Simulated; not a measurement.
Here is the system:

CeCuGe:
```
CeCuGe
1.0
    4.26184     0.00000     0.00000
   -2.13092     3.69086     0.00000
    0.00000     0.00000     8.08674
Ge Ce Cu
2 2 2
Cartesian
  0.00000   2.46057   2.02169
  2.13092   1.23029   6.06506
  0.00000   0.00000   0.00000
  0.00000   0.00000   4.04337
  0.00000   2.46057   6.06506
  2.13092   1.23029   2.02169
```
Starting moments (μB, in the order of the atoms Ge Ge Ce Ce Cu Cu): 0.0 0.0 1.1 1.1 0.0 0.0.

This is the r²SCAN-relaxed structure.

Question: All from DFT-r²SCAN with PAW potentials, unless another level is named. Predict the electronic character.

Answer: metallic (no gap).

Question: Predict the formation energy from the elements (no fitted shifts).

Answer: -0.70 eV/atom.

Question: What about the density of states at the Fermi level?

Answer: 0.15 states/eV per atom (mean over ±0.08 eV).

Space group P6_3/mmc. The workflow started from an entry of the Crystallography Open Database (COD). Whether it is the stable phase at ambient conditions was not checked. The cell was relaxed with r²SCAN under the symmetry of its start; its stability against distortions is not shown here. The final state is ferromagnetic, the only order run, not a proven ground state. Caveat: open 4f shells can settle in a state that is not the lowest. Other orbital occupations within this spin state were not tried. No Hubbard U is applied. The references are the lowest solids computed at this level, not always the standard phases. For Ce this is the fcc metal run without spin polarisation; a magnetic state of it, if lower, would make the formation energy less negative. Scalar-relativistic: spin–orbit coupling is off unless named, which matters more the heavier the elements.

Potentials: the later of the program's two PAW sets.
